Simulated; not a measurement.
An input:

Input:
```yaml
crystal:
  lattice:
    - [4.157680238, 0.0, 0.0]
    - [-2.078840119, 3.6006567069, 0.0]
    - [0.0, 0.0, 6.7776290718]
  atoms:
    - { symbol: Hg, position: [0.6666666667, 0.3333333333, 0.0009970289] }
    - { symbol: Hg, position: [0.3333333333, 0.6666666667, 0.5009970289] }
    - { symbol: S, position: [0.6666666667, 0.3333333333, 0.6242029711] }
    - { symbol: S, position: [0.3333333333, 0.6666666667, 0.1242029711] }
kpoints:
  mp_grid: { grid: [11, 11, 6] }
  band_path:
    path:
      - [[0.0, 0.0, 0.0], [0.5, 0.0, 0.0], [0.3333333333, 0.3333333333, 0.0], [0.0, 0.0, 0.0], [0.0, 0.0, 0.5], [0.5, 0.0, 0.5], [0.3333333333, 0.3333333333, 0.5], [0.0, 0.0, 0.5]]  # Γ-M-K-Γ-A-L-H-A
      - [[0.5, 0.0, 0.5], [0.5, 0.0, 0.0]]  # L-M
      - [[0.3333333333, 0.3333333333, 0.5], [0.3333333333, 0.3333333333, 0.0]]  # H-K
    npoints: 12
basis: { xc_grid: 2 }
hamiltonian:
  xc: pbesol
  pseudopotentials: { kind: paw }
scf:
  n_extra_bands: 8
  convergence: { dr2_threshold: 0.0000000001 }
  occupations: { method: gaussian, width: 0.05 }
checkpoint: { write: metal.run }
output:
  forces: true
  stress: true
  eigenvalues: true
  cutoff_correction: 700 eV
  dos:
    e_range: [-15.0, 12.0]
    de: 0.05
    nscf_kmesh: { grid: [17, 17, 9] }
    projected: { site_lists: { cell: [Hg, S] } }
```

Task: How many symmetry operations and irreducible k-points will the run report?

Result: 12 operations, 64 of 726 k-points.

Task: With a cutoff of 420 eV, how many plane waves at Γ?

Result: 1973.

It took very roughly 60 core-seconds on shared server cores.

Space group P6_3mc (wurtzite). A made-up cell: these elements were put on the sites of a structure type; the Crystallography Open Database copy checked does not list it. COD files the formula under space group No. 152, 154, 166, 216, so this cell is another polymorph or a model. Whether it is the stable phase at ambient conditions was not checked. Symmetry was held in the PBEsol relaxation; of distortions, only those at the zone centre were tested. Spin–orbit coupling is left out wherever it is not named.

Potentials: the later of the program's two PAW sets.

The program is a plane-wave DFT code.
